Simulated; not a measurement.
Property card for NiN₂

NiN₂:
```
NiN2
1.0
    4.42382     0.00000     0.00000
    0.00000     4.42382     0.00000
    0.00000     0.00000     2.53174
Ni N
2 4
Direct
  0.50000   0.50000   0.00000
  0.00000   0.00000   0.00000
  0.90459   0.40459   0.50000
  0.09541   0.59541   0.50000
  0.59541   0.90459   0.50000
  0.40459   0.09541   0.50000
```

Space group P4/mbm (No. 127); conventional cell a = b = 4.4238 Å, c = 2.5317 Å, α = β = γ = 90.00°.

Method: PBEsol in a plane-wave PAW code. The cell and atoms are relaxed at this level. Other levels are named where they apply.

Cell and energy:

- Volume per atom: 8.26 Å³
- Density: 5.81 g/cm³
- Formation energy from the elements (no fitted shifts): 0.58 eV/atom

Electronic structure:

- Electronic character = metallic (no gap)
- Density of states at the Fermi level = 0.55 states/eV per atom (mean over ±0.08 eV)

Magnetism:

- Magnetic order = non-magnetic (starting moments vanished)

Mechanics:

Bulk modulus (Birch–Murnaghan fit): 153 GPa
Pressure derivative B′: 5.6

Phonons:

- Highest zone-centre frequency = 1648 cm^-1
- Zone-centre stability = unstable, softest mode 240i cm⁻¹

The start of the workflow was typed in or built on a structure type; neither database checked (COD, Materials Project) lists it. Its standing as an ambient phase is unchecked. The cell was relaxed with PBEsol under the symmetry of its start. The workflow began spin-polarised and lost its moments. The volume moved by 24 % from the start of the relaxation. Its formation energy is positive at this level, so the cell may be metastable or incomplete. As this level gives no gap, phonon frequencies hold no LO–TO term and depend on the k-mesh and smearing (Fermi–Dirac, 0.1 eV here). The references are the lowest solids computed at this level, not always the standard phases (solids in place of the gases).

Potentials: the earlier of the program's two PAW sets. The files were generated under PBE; for other functionals the program regenerates the frozen cores, and for LDA and PBEsol the local potential too.
